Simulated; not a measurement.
MoN (rock salt, Fm-3m) at seven volumes, the unnamed program at the PBEsol level (PAW), scaled uniformly. One row is withheld.

```json
[
 {"V (Å³/atom)": "8.994", "P (GPa)": "41.79"},
 {"V (Å³/atom)": "9.291", "P (GPa)": "25.51"},
 {"V (Å³/atom)": "9.587", "P (GPa)": "11.70"},
 {"V (Å³/atom)": "9.884", "P (GPa)": "-0.02"},
 {"V (Å³/atom)": "10.180", "P (GPa)": "-9.96"},
 {"V (Å³/atom)": "10.477", "P (GPa)": "-18.38"},
 {"V (Å³/atom)": "10.773", "P (GPa)": "?"}
]
```

**Question.** Fit the shown pressures and predict the withheld one.

**Answer.** Third-order Birch–Murnaghan: P = (3/2)B₀(x^(7/2) − x^(5/2))[1 + (3/4)(B′ − 4)(x − 1)] with x = (V₀/V)^(2/3). Least squares on the six rows gives V₀ = 9.884 Å³/atom, B₀ = 359.1 GPa, B′ = 4.45. At V = 10.773, x = 0.9442 and P = -25.55 GPa. The run itself gave -25.52 GPa.

The start of the workflow was typed in or built on a structure type; the Crystallography Open Database copy checked does not list it. COD files the formula under space group No. 186. Its standing as an ambient phase is unchecked. The cell was relaxed with PBEsol under the symmetry of its start. At this level the phase is mechanically unstable. The workflow began spin-polarised and lost its moments.

Potentials: the earlier of the program's two PAW sets. The files were generated under PBE; for other functionals the program regenerates the frozen cores, and for LDA and PBEsol the local potential too.
